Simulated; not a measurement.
Consider the following.

SmP:
```xyz
2
Lattice="0.0000 2.8703 2.8703 2.8703 0.0000 2.8703 2.8703 2.8703 0.0000" Properties=species:S:1:pos:R:3 pbc="T T T"
Sm     0.0000     0.0000     0.0000
P      2.8703     2.8703     2.8703
```
Starting moments (μB, in the order of the atoms Sm P): 5.4 -0.3.

This is the PBEsol-relaxed structure.

Problem. All from the unnamed program at the PBEsol level (PAW), unless another level is named. Predict the electronic character.

Solution. metallic (no gap).

Problem. Next, the density of states at the Fermi level?

Solution. 5.3 states/eV per atom (mean over ±0.08 eV).

Space group Fm-3m (rock salt). The workflow started from an entry of the Crystallography Open Database (COD). Its standing as an ambient phase is unchecked. The PBEsol relaxation kept the symmetry of its start; its stability against distortions is not shown here. Magnetic state: ferromagnetic, the only order run, not a proven ground state. The cell computed holds one magnetic atom, so no antiferromagnetic order was within reach. The 4f shell is in the valence, and the state reached may lie above the lowest one. No Hubbard U is applied, and plain PBEsol leaves narrow, partly filled 4f bands at the Fermi level. They raise the density of states there, so that value describes this level of theory and not the real compound, whose 4f electrons are localised. Spin–orbit coupling is left out wherever it is not named.

Potentials: the later of the program's two PAW sets.
